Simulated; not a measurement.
# Computed properties of AlN

AlN:
```
AlN
1.0
    0.00000     2.01723     2.01723
    2.01723     0.00000     2.01723
    2.01723     2.01723     0.00000
Al N
1 1
Direct
  0.50000   0.50000   0.50000
  0.00000   0.00000   0.00000
```

Space group Fm-3m (No. 225), rock salt; conventional cell a = b = c = 4.0345 Å, α = β = γ = 90.00°.

Method: the unnamed program at the PBE+D3(BJ) level (PAW). Structure relaxed to zero pressure with the same functional. Other levels are named where they apply.

### Cell and energy

```yaml
volume_per_atom: 8.21 Å³
density: 4.15 g/cm³
Formation energy from the elements (no fitted shifts): -1.34 eV/atom
```

### Electronic structure

```yaml
band_gap: 4.69 eV (indirect)
valence_band_maximum: at Γ
conduction_band_minimum: at X (3 equivalent valleys)
smallest_direct_gap_on_the_standard_path: 5.76 eV
electron_effective_mass: 0.34, 0.34, 0.58 mₑ (principal values)
Hole effective mass, band 1 of 3 at the edge: 0.92 along [100], 6.0 along [110], 2.1 along [111] (mₑ)
Hole effective mass, band 2 of 3 at the edge: 0.92 along [100], 0.92 along [110], 2.1 along [111] (mₑ)
Hole effective mass, band 3 of 3 at the edge: 0.33 along [100], 0.26 along [110], 0.24 along [111] (mₑ)
```

### Mechanics

```yaml
Bulk modulus (Birch–Murnaghan fit): 264 GPa
Pressure derivative B′: 4.0
```

This is a known high-pressure phase of the composition, computed here at zero pressure and temperature. Symmetry was held in the PBE+D3(BJ) relaxation; its stability against distortions is not shown here. The volume moved by -38 % from the start of the relaxation. The references are the lowest solids computed at this level, not always the standard phases (solids in place of the gases).

Potentials: the earlier of the program's two PAW sets.
